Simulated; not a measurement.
NaI:
```cif
data_I4Na4
_chemical_formula_sum 'Na4 I4'
_space_group_name_H-M_alt 'Fm-3m'
_space_group_IT_number 225
_space_group_name_Hall '-F 4 2 3'
_cell_length_a 6.25974
_cell_length_b 6.25974
_cell_length_c 6.25974
_cell_angle_alpha 90.000
_cell_angle_beta 90.000
_cell_angle_gamma 90.000
loop_
_atom_site_label
_atom_site_type_symbol
_atom_site_symmetry_multiplicity
_atom_site_Wyckoff_symbol
_atom_site_fract_x
_atom_site_fract_y
_atom_site_fract_z
_atom_site_occupancy
Na1 Na 4 a 0.00000 0.00000 0.00000 1
I1 I 4 b 0.50000 0.50000 0.50000 1
```
(The calculation used a cell of 2 atoms; values per cell refer to that cell.)

This is the LDA-relaxed structure.

**Question.** All from DFT-LDA with PAW potentials, unless another level is named. Estimate the electronic dielectric constant ε∞ (DFPT).

**Answer.** 3.63.

**Question.** And the static dielectric constant ε0 (ions relaxed, cell fixed)?

**Answer.** 6.89.

**Question.** Next, the Born charges (a third of the trace)?

**Answer.** Na +1.16, I -1.16 e.

The cell was relaxed with LDA under the symmetry of its start; phonons on a q-mesh show no instability. Scalar-relativistic: spin–orbit coupling is off unless named, which matters more the heavier the elements.

Potentials: the later of the program's two PAW sets.
